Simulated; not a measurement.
La2SeO2 in space group P-3m1 (No. 164; La on 2d, O on 2d, Se on 1a) at seven volumes, DFT-PBE with PAW potentials, shape and atoms relaxed at each. One row is withheld.

| V (Å³/atom) | P (GPa) | gap on the k-mesh (eV) |
|---|---|---|
| 19.047 | ? | ? |
| 19.675 | 6.51 | 2.56 |
| 20.303 | 2.98 | 2.49 |
| 20.931 | 0.01 | 2.41 |
| 21.559 | -2.49 | 2.34 |
| 22.187 | -4.56 | 2.25 |
| 22.815 | -6.27 | 2.18 |

**Question.** Fit the shown pressures and predict the withheld one.

**Answer.** P = (3/2)B₀(x^(7/2) − x^(5/2))[1 + (3/4)(B′ − 4)(x − 1)] with x = (V₀/V)^(2/3). Least squares on the six rows gives V₀ = 20.931 Å³/atom, B₀ = 90.2 GPa, B′ = 4.97. At V = 19.047, x = 1.0649 and P = 10.76 GPa. The run itself gave 10.68 GPa.

**Question.** Do the same for the gap.

**Answer.** A parabola in y = ln(V/V₀) gives E_g = 2.41 + (-2.5)y + (-2)y² eV; at y = -0.0943 that is 2.63 eV. The run gave 2.62 eV.

The workflow started from an entry of the Crystallography Open Database (COD). Its standing as an ambient phase is unchecked. Symmetry was held in the PBE relaxation; whether a distortion lowers the energy is not shown. Scalar-relativistic: spin–orbit coupling is off unless named, which matters more the heavier the elements.

Potentials: the later of the program's two PAW sets.
